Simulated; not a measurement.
With PBEsol (plane waves, PAW), Mn$_{2}$SiB$_{2}$ in the orthorhombic phase (Cmmm; Si on 2a, Mn on 4j, B on 4i) relaxes to a = 2.907 Å, b = 10.609 Å, c = 2.703 Å. Its formation energy from the elements is -0.43 eV/atom, with no fitted shifts.

Electronic character: metallic (no gap). The magnetic state found is non-magnetic (starting moments vanished).

An equation-of-state fit gives a bulk modulus of 299 GPa.

The start of the workflow was typed in or built on a structure type; neither database checked (COD, Materials Project) lists it. Whether it is the stable phase at ambient conditions was not checked. Symmetry was held in the PBEsol relaxation; its stability against distortions is not shown here. The workflow began spin-polarised and lost its moments. The references are the lowest solids computed at this level, not always the standard phases.

Potentials: the later of the program's two PAW sets.
